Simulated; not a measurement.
RaPtSb (space group P-6m2, from a cell of BaSbPt)

The computed numbers are results of PBE, scalar-relativistic (no spin polarisation) in a plane-wave PAW code at 600 eV, 8×8×6 k-mesh, Gaussian smearing of 0.05 eV. The datasets are the program's generated set soft_2.

```yaml
crystal:
  lattice:
    - [4.62646, 0.00000, 0.00000]
    - [-2.31323, 4.00663, 0.00000]
    - [0.00000, 0.00000, 5.15290]
  atoms:
    - { symbol: Ra, position: [0.00000, 0.00000, 0.00000] }
    - { symbol: Pt, position: [0.33333, 0.66667, 0.50000] }
    - { symbol: Sb, position: [0.66667, 0.33333, 0.50000] }
```

The start was a prototype's sites filled with these elements, not a measured cell.

The cell is relaxed to zero pressure at this level.

The cell has space group P-6m2 (read at 0.01 Å). In it the stress is 0.02, 0.02, -0.04, 0.00, 0.00, 0.00 GPa and the largest force component 0.000 eV/Å. Each change below starts from this cell, without further relaxation. Stress is in GPa, positive in compression, in the order xx, yy, zz, yz, xz, xy; energies are counted from the cell above and are free energies with the smearing's entropy, which match forces and stress in a metal.

Question: One atom was moved along a Cartesian axis, and these forces appeared. Which atom, and about how far?
| atom | Fx (eV/Å) | Fy | Fz |
| --- | --- | --- | --- |
| Ra1 | 0.120 | -0.009 | 0.000 |
| Pt2 | 0.531 | 0.045 | 0.000 |
| Sb3 | -0.652 | -0.037 | 0.000 |

Answer: Atom 3 (Sb) is moved by 0.08 Å along x; the energy changes by 25.7 meV per cell.

Question: What happens when atom 3 (Sb) is moved by 0.05 Å along x?

Answer: The energy changes by 9.9 meV per cell, and the force on it along the shift is -0.401 eV/Å (−F/u = 8.01 eV/Å²). Stress: 0.17, 0.12, -0.05, 0.00, 0.00, 0.36.
| atom | Fx (eV/Å) | Fy | Fz |
| --- | --- | --- | --- |
| Ra1 | 0.075 | -0.004 | 0.000 |
| Pt2 | 0.326 | 0.015 | 0.000 |
| Sb3 | -0.401 | -0.012 | 0.000 |
In a harmonic crystal the energy would rise by −½F·u = ½ × 8.01 × 0.05² eV = 10.0 meV, which matches.

Question: What stress follows from an engineering strain of 2 % in zz, atoms carried along?

Answer: -0.53, -0.53, -1.42, 0.00, 0.00, 0.00 GPa; the energy changes by 8.7 meV per cell.
The change of the stress over the strain gives a clamped-atom stiffness of about 69 GPa for this component, a secant value that lies under the elastic constant in tension and over it in compression, by several per cent for each per cent of strain.
In a harmonic crystal the energy would rise by V(½Cε² − σ₀ε), with σ₀ the stress of the unstrained cell, = 8.7 meV, which matches.

Question: A single strain component, atoms carried along, gave the stress 0.02, 0.02, -0.03, 0.21, 0.00, 0.00. Which component, and about how large?

Answer: An engineering strain of -1 % in yz; the energy changes by 0.6 meV per cell.

Question: All atoms and the cell are disturbed at random:
```xyz
3
Lattice="4.6103 -0.0389 -0.0048 -2.3388 4.0057 -0.0189 -0.0053 -0.0274 5.1895" Properties=species:S:1:pos:R:3 pbc="T T T"
Ra    0.0196   -0.0589   -0.0389
Pt   -0.0649    2.6450    2.6088
Sb    2.3115    1.3534    2.5959
```
Give the energy change, the stress and the forces.

Answer: 57.8 meV per cell; stress 1.36, 0.77, -0.13, 0.37, 0.02, 1.53 GPa.
```tsv
atom	Fx (eV/Å)	Fy	Fz
Ra1	-0.053	0.224	0.184
Pt2	0.679	0.414	-0.050
Sb3	-0.626	-0.638	-0.133
```

Question: All atoms and the cell are disturbed at random:
```xyz
3
Lattice="4.6802 0.0435 -0.0581 -2.3024 3.9834 0.0069 -0.0647 -0.0285 5.1779" Properties=species:S:1:pos:R:3 pbc="T T T"
Ra   -0.0190   -0.0403    0.0269
Pt    0.0129    2.6742    2.5600
Sb    2.3191    1.3645    2.5397
```
Give the energy change, the stress and the forces.

Answer: 24.3 meV per cell; stress -1.39, -0.33, -0.59, 0.18, 0.43, -0.83 GPa.
```
atom  Fx (eV/Å)      Fy      Fz
 Ra1      0.059   0.129  -0.098
 Pt2     -0.243  -0.054   0.024
 Sb3      0.184  -0.075   0.073
```

For elements this heavy, spin–orbit coupling would shift levels and gaps; it isn't included here. The cell is a metal with an odd number of electrons, and spin polarisation wasn't tried.

Cost: 7 timed runs behind this (PBE single point; inputs of 3 atoms) took 12 to 45 s of wall time each (median 35 s), on 2 threads (processor not recorded). Launch command: `dft run input.yaml --threads 2 --pin off --max-ram 3072MiB --backend cpu --events-out ev --progress --plain --runs-dir out`. The program was a development build.
